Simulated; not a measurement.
**Is this MgSe₂ stable against decomposition?**

These are results of DFT PBE, scalar-relativistic, plane waves, PAW, not measurements. Settings: cutoff 420 eV, Γ-centred meshes spaced at most about 0.3 Å⁻¹, and about 0.25 Å⁻¹ or finer for metals (2π included), Gaussian smearing. No spin polarisation.

Energies over the elements count from the elements' standard structures at the same level, with no fitted energy shifts.

These are static total energies at zero pressure. No dispersion correction is applied, so the spacing and binding between layers, chains or molecules are poorly described (MgSe2 P6_3/mmc). The reference form of Se is held partly by dispersion forces, which this level lacks.

The competitors are the elements and 3 reference phases of this chemical system (from databases or known types: Mg5Se, MgSe, MgSe2), relaxed at the same level; other known phases may be missing.

The candidate was reached from: random cell.

```cif
data_structure
_symmetry_space_group_name_H-M 'P 1'
_symmetry_Int_Tables_number 1
_cell_length_a 4.1630
_cell_length_b 4.1630
_cell_length_c 10.7239
_cell_angle_alpha 90.000
_cell_angle_beta 90.000
_cell_angle_gamma 120.000
_cell_volume 160.95
loop_
_atom_site_label
_atom_site_type_symbol
_atom_site_fract_x
_atom_site_fract_y
_atom_site_fract_z
_atom_site_occupancy
Mg1 Mg 0.33333 0.66667 0.25000 1
Mg2 Mg 0.66667 0.33333 0.75000 1
Se1 Se 0.33333 0.66667 0.86775 1
Se2 Se 0.66667 0.33333 0.36775 1
Se3 Se 0.66667 0.33333 0.13225 1
Se4 Se 0.33333 0.66667 0.63225 1
```

The lowest competing mixture at this composition:

| phase | space group | source | share of atoms | ΔE_f (eV/atom) |
| --- | --- | --- | --- | --- |
| Se | - | element | 0.3333 | 0.000 |
| MgSe | P6_3mc (No. 186) | Materials Project | 0.6667 | -1.261 |

**Question.** What are the hull's energy here, the candidate's formation energy and its margin?

**Answer.** The hull lies at -0.841 eV/atom, the weighted sum of the last column. The candidate has -0.605 eV/atom, which is 0.24 eV/atom above it. The candidate matches no cell in the subsets of the Crystallography Open Database and the Materials Project at hand. A phase this far over the hull is unlikely to be made. It holds Se–Se pairs (shortest 2.53 Å).
